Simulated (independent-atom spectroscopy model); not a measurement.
# Angle-resolved photoemission from 0.44 nm WSe₂ on Si

Calculated: angle-resolved photoelectron peak ratio of a uniform film on a substrate, with effective attenuation lengths from TPP-2M inelastic mean free paths (nominal band gaps) corrected for elastic scattering by the single-scattering albedo, Dirac-Hartree-Slater cross sections, magic-angle geometry in the dipole approximation. Angles are from the surface normal. Film WSe₂ (9.1 g/cm³) on Si (2.33 g/cm³), photon energy 1253.6 eV, peaks W 4d5/2 (film) and Si 2s (substrate).

Attenuation lengths: 1.45 nm for the film peak in the film, 1.56 nm for the substrate peak in the film and 2.33 nm in the substrate.

The ratio is R = R∞·[1 − exp(−d/(L_f cos θ))]/exp(−d/(L_s cos θ)), with L_f and L_s the first two lengths and R∞ = 1.858 the ratio of the bulk signals, which holds the third.

| emission angle (°) | film/substrate ratio |
| --- | --- |
| 0 | 0.647 |
| 10 | 0.658 |
| 20 | 0.694 |
| 30 | 0.763 |
| 40 | 0.881 |
| 45 | 0.969 |
| 50 | 1.09 |
| 55 | 1.25 |
